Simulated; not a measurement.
A run. Input:

Input:
```yaml
crystal:
  lattice:
    - [3.8393003278, 0.0, 0.0]
    - [0.0, 3.8393003278, 0.0]
    - [0.0, 0.0, 3.8393003278]
  atoms:
    - { symbol: Tl, position: [0.0, 0.0, 0.0] }
    - { symbol: Br, position: [0.5, 0.5, 0.5] }
kpoints:
  mp_grid: { grid: [7, 7, 7] }
hamiltonian:
  xc: lda
  pseudopotentials: { kind: paw }
scf:
  occupations: { method: fixed }
dielectric: {}
```

Output (shortened):

```
zone centre: on kpoints.mp_grid the ground state, and the responses unless they are solved on pairs of k-points, stand on 40 of the mesh's 343 k-points, …
Pseudopotentials: kind: paw
Pseudopotential: Tl, paw, valence charge 13
Pseudopotential: Br, paw, valence charge 7
Functional definition: SPW92
Crystal: 2 atoms, lattice volume = 56.592 Å³
Basis set: ecut = 420 eV, 1141 PW (Γ), exchange–correlation on 54×54×54 points (8 copies of the dense FFT grid, shifted against one another)
Bands: 14, of which v1, the nominal top of the filled ones, is band 10 counted from 1 (9 counted from 0)
Symmetry: 48 space group operations
k-points: 40 of 343 (irreducible under 8 space group operations, time reversal used)
PAW frozen core: Tl, regenerated for the run's functional, and the local potential with it
PAW frozen core: Br, regenerated for the run's functional, and the local potential with it
Initial wavefunctions: pseudopotential atomic-orbital guess
Eigensolver: davidson
Functional: x = slater, c = lda
SCF iter   1: F=—  HF=-13841.933200 eV  |F-HF|=—  |Δ(HF+E_count)|=         —  Δρ=4.69e-3  dr2=1.23e-2  ethr=1.77e-3  ⟨swp⟩=5.0  Hψ=2659  notcnv=0  defer=74
all-band conjugate gradients solve this SCF's bands
preconditioner: auto → none
SCF iter   2: F=—  HF=-13841.927109 eV  |F-HF|=—  |Δ(HF+E_count)|=   6.09e-3  Δρ=1.81e-3  dr2=9.54e-4  ethr=6.15e-5  ⟨swp⟩=2.0  Hψ=1357  notcnv=0  defer=75
SCF iter   3: F=—  HF=-13841.926836 eV  |F-HF|=—  |Δ(HF+E_count)|=   2.73e-4  Δρ=5.69e-4  dr2=1.28e-4  ethr=4.77e-6  ⟨swp⟩=2.1  Hψ=962  notcnv=0  defer=75
SCF iter   4: F=—  HF=-13841.926810 eV  |F-HF|=—  |Δ(HF+E_count)|=   2.59e-5  Δρ=1.08e-4  dr2=9.94e-6  ethr=6.39e-7  ⟨swp⟩=2.0  Hψ=634  notcnv=0  defer=59
SCF iter   5: F=—  HF=-13841.926803 eV  |F-HF|=—  |Δ(HF+E_count)|=   6.42e-6  Δρ=2.53e-5  dr2=1.80e-7  ethr=4.97e-8  ⟨swp⟩=2.0  Hψ=945  notcnv=0  defer=11
SCF iter   6: F=—  HF=-13841.926804 eV  |F-HF|=—  |Δ(HF+E_count)|=   3.32e-7  Δρ=5.44e-6  dr2=1.57e-8  ethr=9.02e-10  ⟨swp⟩=2.5  Hψ=1017  notcnv=0  defer=4
SCF iter   7: F=—  HF=-13841.926804 eV  |F-HF|=—  |Δ(HF+E_count)|=   6.50e-9  Δρ=6.08e-7  dr2=1.28e-10  ethr=7.86e-11  ⟨swp⟩=2.4  Hψ=966  notcnv=0  defer=4
SCF iter   8: F=-13841.926804 eV  HF=-13841.926804 eV  |F-HF|=3.64e-12  |Δ(HF+E_count)|=  9.28e-11  Δρ=6.45e-8  dr2=1.35e-12  ethr=1.00e-12  ⟨swp⟩=4.3  Hψ=1976  notcnv=0
SCF 1 converged in 8 iterations: F = -13841.926804 eV  dr2 = 1.35e-12
NSCF: frozen V_eff on 5 k-points
DFPT response loops at Γ: preconditioner auto → none (the input reference at scf.mixing.eps_inf says where Resta's filter doesn't serve); β = 0.50 …
── the response to a field inside a basis, on 10×10×10 k-points: an SCF that follows is theirs, and a resumed run solves both again ──
Crystal: 2 atoms, lattice volume = 56.592 Å³
Bands: 11, of which v1, the nominal top of the filled ones, is band 10 counted from 1 (9 counted from 0)
k-points: 35
Initial density: handed on by an earlier stage of this run
Initial wavefunctions: pseudopotential atomic-orbital guess (no wavefunctions were taken with the density)
Eigensolver: Dense (35 Hₖ)
SCF iter   1: F=—  HF=-13841.924659 eV  |F-HF|=—  |Δ(HF+E_count)|=         —  Δρ=6.67e-5  dr2=5.70e-7  ethr=1.00e-1
all-band conjugate gradients don't solve this SCF's bands (scf.eigensolver.kind)
preconditioner: auto → none
SCF iter   2: F=—  HF=-13841.924660 eV  |F-HF|=—  |Δ(HF+E_count)|=   3.99e-7  Δρ=3.20e-5  dr2=1.28e-7  ethr=2.85e-9
SCF iter   3: F=-13841.924660 eV  HF=-13841.924660 eV  |F-HF|=1.67e-8  |Δ(HF+E_count)|=   1.62e-7  Δρ=5.76e-6  dr2=2.15e-8  ethr=6.39e-10
SCF 1 converged in 3 iterations: F = -13841.924660 eV  dr2 = 2.15e-8
DFPT response loops at Γ: mixed as the last ones told, above
SCF converged after 8 iterations
Free energy (F): -13841.926804 eV
Harris-Foulkes:  -13841.926804 eV  (|F-HF|=3.64e-12)
Internal energy: -13841.926804 eV  (E = F + TS)
E sigma→0 (E₀):  -13841.926804 eV
Fermi energy:    6.103139 eV
--- Per-component energies (eV) ---
  E_band       = -24.281314
  E_kinetic    = 465.980768
  E_local      = -1149.460488  (includes V_loc(G=0)·N_el)
  E_nonlocal   = 393.860730
  E_hartree    = 398.829014
  E_xc         = -490.798346
  E_vxc        = -248.550956  (∫ρ·V_xc dr)
  E_paw        = -12026.771543  (= ΣΔE_a)
  E_vpaw       = -283.769458  (= ΣTr[D̂ρ^β])
  E_aug_tail   = 0.000032  (compensation charges beyond the density's cutoff)
  E_ewald      = -1433.631921
  E_core_change = 0.064950  (= ΣΔE_core)
  E_smearing   =  0.000000  (= −TS)
  E_closure    = 0.000000  (closes the sum)
  Σ components = -13841.926804   (vs F -13841.926804, Δ=0.00e0)
  [band-id]    e_kinetic+e_local+e_nonlocal+2·e_hartree+e_vxc+e_vpaw+e_augmentation_tail = -24.281344   (vs E_band -24.281314, Δ=-2.97e-5)
--- Band table (eV; the first three rows and the last of 40) ---
  k-point 0: bands = ["-8.1126", "-3.9565", "-3.9565", "-3.7110", "-3.7110", "-3.7110", "1.2767", "4.5622", "4.5622", "4.5622", "12.9206", "12.9206", "13.8160", "13.8160"]
  k-point 1: bands = ["-8.0529", "-3.9532", "-3.9222", "-3.7290", "-3.7290", "-3.7094", "1.0093", "4.6731", "4.6731", "4.7363", "11.8437", "13.0395", "13.4408", "13.4408"]
  k-point 2: bands = ["-7.9115", "-3.9459", "-3.8494", "-3.7688", "-3.7688", "-3.7058", "0.4583", "4.9412", "4.9412", "5.2673", "9.8301", "12.6300", "12.6300", "13.3676"]
  k-point 39: bands = ["-7.3951", "-3.9134", "-3.9134", "-3.8781", "-3.6386", "-3.6386", "2.9943", "3.8550", "3.8550", "3.9162", "8.1382", "8.1382", "8.7906", "18.5970"]
  band table: 14 of 14 bands, residual norms ≤ 1.0e-3 eV
--- Dielectric response (ions clamped): 3 representative field directions + reference, inside a basis on a mesh of 1000 k-points (Σ response iterations 15) ---
  ε∞ (high-frequency dielectric tensor):
        7.197292     0.000000     0.000000
        0.000000     7.197292     0.000000
        0.000000     0.000000     7.197292
  Born effective charges Z* (e; rows j = field, columns β = displacement):
    site 0:
         2.23995    0.00000    0.00000
         0.00000    2.23995    0.00000
         0.00000    0.00000    2.23995
    site 1:
        -2.23995    0.00000    0.00000
         0.00000   -2.23995    0.00000
         0.00000    0.00000   -2.23995
  Z* charge neutrality: 6.019e-4 e pre-enforcement
  solved inside a basis spanned on kpoints, on 10×10×10 k-points transformed towards the longest dipole …
```

Cost: about 25 core-seconds (a rough figure) on shared cores.

Space group Pm-3m (CsCl type). The cell was relaxed with LDA under the symmetry of its start. Spin–orbit coupling is left out wherever it is not named.

Potentials: the later of the program's two PAW sets.

The program is a plane-wave DFT code.
